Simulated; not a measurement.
YbSi₂:
```yaml
crystal:
  lattice:
    - [-1.98414, 1.98414, 6.85263]
    - [1.98414, -1.98414, 6.85263]
    - [1.98414, 1.98414, -6.85263]
  atoms:
    - { symbol: Yb, position: [0.25000, 0.75000, 0.50000] }
    - { symbol: Yb, position: [0.50000, 0.50000, 0.00000] }
    - { symbol: Si, position: [0.08292, 0.08292, 0.00000] }
    - { symbol: Si, position: [0.83292, 0.33292, 0.50000] }
    - { symbol: Si, position: [0.66708, 0.16708, 0.50000] }
    - { symbol: Si, position: [0.91708, 0.91708, 0.00000] }
```

Relaxed with PBEsol. Special points in fractions of this cell's reciprocal vectors: Γ (0.000, 0.000, 0.000); X (0.000, 0.000, 0.500); P (0.250, 0.250, 0.250); N (0.000, 0.500, 0.000); M (0.500, 0.500, -0.500); S (0.271, 0.729, -0.271); S0 (-0.271, 0.271, 0.271); R (-0.042, 0.042, 0.500); G (0.500, 0.500, -0.042).

List the band energies nearest the Fermi level at these points for DFT-PBEsol with PAW potentials.

In eV from the Fermi level; about four levels below and three above (degenerate sets whole), none deeper than 8.9 eV; points with the same levels are listed once.

```
k                    below                above
-  -----------------------  -------------------
Γ  -0.52 -0.52 -0.48 -0.02       0.58 1.37 2.51
X  -0.64 -0.64 -0.63 -0.63  1.03 1.03 2.31 2.31
P  -0.64 -0.64 -0.63 -0.63  0.75 0.75 3.23 3.23
N  -0.63 -0.62 -0.46 -0.44       0.05 0.11 1.57
M  -0.61 -0.61 -0.52 -0.52  1.32 1.32 2.00 2.00
S  -0.60 -0.59 -0.23 -0.02       0.73 1.78 2.36
R  -0.64 -0.64 -0.62 -0.62  0.97 0.97 2.41 2.41
```

Space group I4_1/amd. The workflow started from a Materials Project entry (that database holds measured and hypothetical structures alike); the Crystallography Open Database copy checked does not list it. COD files the formula under space group No. 191. Its standing as an ambient phase is unchecked. The cell was relaxed with PBEsol under the symmetry of its start; whether a distortion lowers the energy is not shown. The run is not spin-polarised. The 4f shell is in the valence. No Hubbard U is applied. Spin–orbit coupling is left out wherever it is not named.

Potentials: the later of the program's two PAW sets.
